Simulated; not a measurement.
A model phase of BAs is tetragonal.

Simulated powder pattern, Cu Kα, λ = 1.54184 Å (kinematic, ideal powder, no thermal factors, no anomalous dispersion; the 18 strongest lines at most, above 1 %, up to 2θ = 90°):

```csv
2θ (°),I/Imax (%)
21.34,12
30.36,64
30.43,54
34.04,69
34.11,100
43.52,16
48.91,13
51.51,15
53.98,53
54.11,14
63.19,27
63.32,15
65.33,18
65.49,21
67.48,12
77.81,15
87.72,11
89.80,16
```

Question: What lattice and cell parameters give these lines?

Answer: Centring P, a = b = 5.889 Å, c = 3.390 Å, α = β = γ = 90.00°. Lines: 21.34° (110), 30.36° (200), 30.43° (101), 34.04° (210), 34.11° (111), 43.52° (211), 48.91° (310), 51.51° (221), 53.98° (301), 54.11° (002), 63.19° (321), 63.32° (202), 65.33° (410), 65.49° (212), 67.48° (330), 77.81° (421), 87.72° (501)+(431), 89.80° (412). The structure behind the pattern has space group P4₂/mnm (No. 136); the lines alone need not fix it.

Cell and atoms are relaxed ones (PBE, not spin-polarised, no dispersion term). This is a model phase: the elements were set into a structure type, and it need not exist. Analysis: spglib and pymatgen, 0.01 Å.
